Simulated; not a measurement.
GaAs:
```xyz
8
Lattice="3.9943 0.0000 0.0000 -1.9972 3.4592 0.0000 0.0000 0.0000 13.1042" Properties=species:S:1:pos:R:3 pbc="T T T"
Ga     1.9972     1.1531    13.1025
As     1.9972     1.1531     2.4604
Ga     0.0000     0.0000     3.2810
As     0.0000     0.0000     5.7264
Ga     0.0000     2.3061     6.5504
As     0.0000     2.3061     9.0125
Ga     0.0000     0.0000     9.8331
As     0.0000     0.0000    12.2785
```

Relaxed with PBEsol. Special points in fractions of this cell's reciprocal vectors: Γ (0.000, 0.000, 0.000); M (0.500, 0.000, 0.000); K (0.333, 0.333, 0.000); A (0.000, 0.000, 0.500); L (0.500, 0.000, 0.500); H (0.333, 0.333, 0.500).

**Question.** List the band energies nearest the valence-band maximum at these points for DFT-PBEsol with PAW potentials.

**Answer.** In eV from the valence-band maximum; about four levels below and three above (degenerate sets whole), none deeper than 8.9 eV; points with the same levels are listed once.

```tsv
k	below	above
Γ	-0.67 -0.67 -0.09 0.00 0.00	0.43 0.78 1.23
M	-2.08 -2.07 -1.53 -1.19	0.97 1.10 1.34
K	-3.07 -2.33 -2.33 -1.71	2.09 2.87 2.87
A	-0.24 -0.24 -0.24 -0.24	0.93 0.93 1.63 1.63
L	-2.20 -2.20 -1.49 -1.49	1.39 1.39 1.95 1.95
H	-2.45 -2.45 -2.12 -2.12	2.10 2.10 3.31 3.31
```

Space group P6_3mc. The start of the workflow was typed in or built on a structure type; the Crystallography Open Database copy checked does not list it. It is not the phase usual at ambient conditions (space group No. 216). The cell was relaxed with PBEsol under the symmetry of its start; of distortions, only those at the zone centre were tested. Scalar-relativistic: spin–orbit coupling is off unless named, which matters more the heavier the elements.

Potentials: the later of the program's two PAW sets.
